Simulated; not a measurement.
## ThRhGe (BaPtSb-type structure)

Method: LDA, scalar-relativistic; no spin polarisation; PAW, 420 eV, 8×8×8 k-mesh, Gaussian smearing of 0.05 eV. The datasets are the program's generated set soft_2.

```
Th Rh Ge
1.0
     4.34769    0.00000    0.00000
    -2.17384    3.76521    0.00000
     0.00000    0.00000    3.66207
Th Rh Ge
1 1 1
Direct
  0.00000 0.00000 0.00000
  0.66667 0.33333 0.50000
  0.33333 0.66667 0.50000
```

The structure was built from a prototype; whether the compound forms in it isn't claimed.

The run above is the reference. The same cell was run again with other input settings; several of them aren't fit for production, so the rows show the settings' effect and aren't properties of the material.

| keys changed | outcome | ΔE (meV/atom) | P (GPa) | gap on the mesh (eV) | cell moment (μB) | largest force component (eV/Å) | SCF iterations | rough core-seconds | new warnings |
| --- | --- | --- | --- | --- | --- | --- | --- | --- | --- |
| none (reference) | converged | 0.0 | -0.1 | metal | – | 0.000 | – | – | – |
| scf.convergence.dr2_threshold: 1e-11; basis.ecutwfc: 420 → "400 eV" | converged | 0.5 | -0.1 | metal | – | 0.000 | 10 | 20 | cutoff below recommended |
| hamiltonian.dispersion: "d3bjatm"; scf.occupations.width: 0.05 → null; scf.occupations.method: "gaussian" → "tetrahedron"; scf.mixing.preconditioner: "ldos" | refused | – | – | – | – | – | 0 | 0.1 | – |
| basis.ecutwfc: 420 → "300 eV" | converged | 134.1 | -0.1 | metal | – | 0.000 | 7 | 9 | cutoff below recommended |
| basis.ecutwfc: 420 → "58.8 Ry"; scf.lower_state_search: "standard" | converged | -1.9 | -0.1 | metal | – | 0.000 | 7 | 28 | – |
| hamiltonian.pseudopotentials: {"kind": "paw", "source": "jth"} | refused | – | – | – | – | – | 0 | 0.1 | – |
| basis.xc_grid: 4 | converged | 0.0 | -0.1 | metal | – | 0.000 | 7 | 15 | – |

ΔE is the energy with the smearing extrapolated to zero. It is left out where the change alters the Hamiltonian or the spin treatment. The varied runs start from atomic densities (corrected by the program's trained start where that serves), with the default search for lower states unless a row changes it.

- Message for «hamiltonian.dispersion: "d3bjatm"; scf.occupations.width: 0.05 → null; scf.occupations.method: "gaussian" → "tetrahedron"; scf.mixing.preconditioner: "ldos"»: inconsistent input (scf.mixing.preconditioner, scf.occupations.method): ldos needs the smeared local DOS at the Fermi level to build its model. With no smearing kernel (method: fixed, a smearing width below the step floor, tetrahedron integration, or explicit occupations) the LDOS field is never tabulated.

Problem. What happens with these changes: scf.occupations.method: "gaussian" → "methfessel_paxton"; scf.occupations.width: 0.05 → 0.005; basis.ecutwfc: 420 → "500 eV"?

Solution. outcome converged, ΔE (meV/atom) -1.1, P (GPa) 0.0, gap on the mesh (eV) metal, largest force component (eV/Å) 0.000, SCF iterations 7, rough core-seconds 16.

1 further run (cut off, refused for memory, with changed atoms or starts, or in doubt) is left out.

Of the reference: These numbers lack spin–orbit coupling. The cell is a metal with an odd number of electrons, and spin polarisation wasn't tried.

Hardware for the timed runs behind this: 4 threads of Arm Neoverse N1. The hosts were shared, and the program was a development build.
